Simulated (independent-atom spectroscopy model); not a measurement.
Photoelectron survey of SrSmEuNbO₆

Material: SrSmEuNbO₆, density 6.497 g/cm³ (from a DFT-relaxed cell). Simulated survey. Each area is atoms × Dirac-Hartree-Slater cross section × dipole angular factor (unpolarised light) × TPP-2M mean free path, with flat transmission and tabulated elemental binding energies, so there are no chemical shifts. The TPP-2M gap parameter is set to 0, which shortens the paths if the solid is an insulator. At this photon energy non-dipole terms are ignored and TPP-2M is extrapolated. Listed are full shells bound by more than 14 eV, with kinetic energy above 150 eV and area above 1 % of the strongest (a doublet is listed only if both partners pass the cuts on binding and kinetic energy, and then whole if its stronger partner passes 1 %); Auger lines and the 2s levels of N, O and F are left out, and shallow levels are bands in real solids.

Input settings:

```yaml
task: "xps"
elements: ["Sr", "Sm", "Eu", "Nb", "O"]
counts: [1, 1, 1, 1, 6]
density: 6.497   # g/cm^3
photon_energy: 9251.7   # eV
source_analyser_angle: 90   # deg
valence_electrons: 60
tpp_gap_parameter: 0.0   # eV
```

Conditions: photon energy 9251.7 eV, 90° between source and analyser.

Peaks as binding energy (eV) (assignment, relative intensity): 21.3 (Sm 5p, 2.1), 22.0 (Eu 5p, 2.3), 32.0 (Eu 5s, 1.3), 37.4 (Sm 5s, 1.3), 38.9 (Sr 4s, 1.0), 56.4 (Nb 4s, 1.5), 127.7 (Eu 4d5/2, 3.4), 129.0 (Sm 4d, 5.4), 133.0 (Eu 4d3/2, 2.6), 247.4 (Sm 4p3/2, 9.7), 257.0 (Eu 4p3/2, 10.3), 265.6 (Sm 4p1/2, 5.6), 270.0 (Sr 3p3/2, 4.5), 280.3 (Sr 3p1/2, 2.5), 284.0 (Eu 4p1/2, 6.0), 347.2 (Sm 4s, 7.1), 358.7 (Sr 3s, 6.9), 360.0 (Eu 4s, 7.4), 360.6 (Nb 3p3/2, 6.7), 376.1 (Nb 3p1/2, 3.8), 466.6 (Nb 3s, 8.8), 532.0 (O 1s, 11.1), 1083.4 (Sm 3d5/2, 14.8), 1110.9 (Sm 3d3/2, 11.1), 1127.5 (Eu 3d5/2, 16.3), 1158.6 (Eu 3d3/2, 12.3), 1419.8 (Sm 3p3/2, 40.5), 1481.0 (Eu 3p3/2, 42.9), 1541.0 (Sm 3p1/2, 23.2), 1614.0 (Eu 3p1/2, 24.5), 1723.0 (Sm 3s, 25.6), 1800.0 (Eu 3s, 26.5), 1940.0 (Sr 2p3/2, 26.1), 2007.0 (Sr 2p1/2, 14.6), 2216.0 (Sr 2s, 33.9), 2371.0 (Nb 2p3/2, 36.3), 2465.0 (Nb 2p1/2, 20.3), 2698.0 (Nb 2s, 39.1), 6716.0 (Sm 2p3/2, 100.0), 6977.0 (Eu 2p3/2, 97.4), 7312.0 (Sm 2p1/2, 47.4), 7617.0 (Eu 2p1/2, 44.0), 7737.0 (Sm 2s, 29.2), 8052.0 (Eu 2s, 25.1).
